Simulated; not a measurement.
SnO:
```yaml
crystal:
  lattice:
    - [3.86255, 0.00000, 0.00000]
    - [0.00000, 3.87355, 0.00000]
    - [0.00000, 0.00000, 5.07318]
  atoms:
    - { symbol: Sn, position: [0.00000, 0.50000, 0.77148] }
    - { symbol: Sn, position: [0.50000, 0.00000, 0.22852] }
    - { symbol: O, position: [0.00000, 0.00000, 0.99948] }
    - { symbol: O, position: [0.50000, 0.50000, 0.00052] }
```

Relaxed with PBE. Special points in fractions of this cell's reciprocal vectors: Γ (0.000, 0.000, 0.000); X (0.500, 0.000, 0.000); S (0.500, 0.500, 0.000); Y (0.000, 0.500, 0.000); Z (0.000, 0.000, 0.500); U (0.500, 0.000, 0.500); R (0.500, 0.500, 0.500); T (0.000, 0.500, 0.500).

Task: List the band energies nearest the valence-band maximum at these points for PBE (plane waves, PAW).

Result: In eV from the valence-band maximum; about four levels below and three above (degenerate sets whole), none deeper than 8.9 eV; points with the same levels are listed once.

| k | below | above |
|---|---|---|
| Γ | -3.15 -2.88 -2.87 0.00 | 1.93 4.08 4.89 |
| X | -4.46 -4.46 -2.34 -2.34 | 3.03 3.03 5.71 5.71 |
| S | -2.24 -2.24 -1.76 -1.76 | 0.50 0.50 4.57 4.57 |
| Y | -4.46 -4.46 -2.35 -2.35 | 3.04 3.04 5.69 5.69 |
| Z | -3.20 -2.89 -2.89 -1.95 | 1.77 3.29 3.33 |
| U | -4.44 -4.44 -1.55 -1.55 | 2.47 2.47 5.55 5.55 |
| R | -2.36 -2.36 -2.24 -2.24 | 2.60 2.60 3.74 3.74 |
| T | -4.43 -4.43 -1.55 -1.55 | 2.47 2.47 5.57 5.57 |

Space group Pmmn. The cell lies within 0.08 Å of space group P4/nmm, so the lower symmetry may be a remainder of the relaxation. The cell was relaxed with PBE under the symmetry of its start. A crystal of weakly bound layers computed without a dispersion correction: the cell and the soft elastic constants depend strongly on that. Scalar-relativistic: spin–orbit coupling is off unless named, which matters more the heavier the elements.

Potentials: the later of the program's two PAW sets.
